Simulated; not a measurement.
Consider the following.

BP:
```yaml
crystal:
  lattice:
    - [3.18293, 0.00000, 0.00000]
    - [-1.59147, 2.75650, 0.00000]
    - [0.00000, 0.00000, 5.27533]
  atoms:
    - { symbol: B, position: [0.66667, 0.33333, 0.50030] }
    - { symbol: B, position: [0.33333, 0.66667, 0.00030] }
    - { symbol: P, position: [0.66667, 0.33333, 0.87470] }
    - { symbol: P, position: [0.33333, 0.66667, 0.37470] }
```

This is the HSE06-relaxed structure.

Q: All from plane-wave PAW HSE06, unless another level is named. Estimate the Bader charges.

A: B +0.65, P -0.65 e.

Space group P6_3mc (wurtzite). The workflow started from a Materials Project entry (that database holds measured and hypothetical structures alike); the Crystallography Open Database copy checked does not list it. It is not the phase usual at ambient conditions (space group No. 216). The cell was relaxed with HSE06 under the symmetry of its start; its stability against distortions is not shown here.

Potentials: the earlier of the program's two PAW sets. The files were generated under PBE; for other functionals the program regenerates the frozen cores, and for LDA and PBEsol the local potential too.
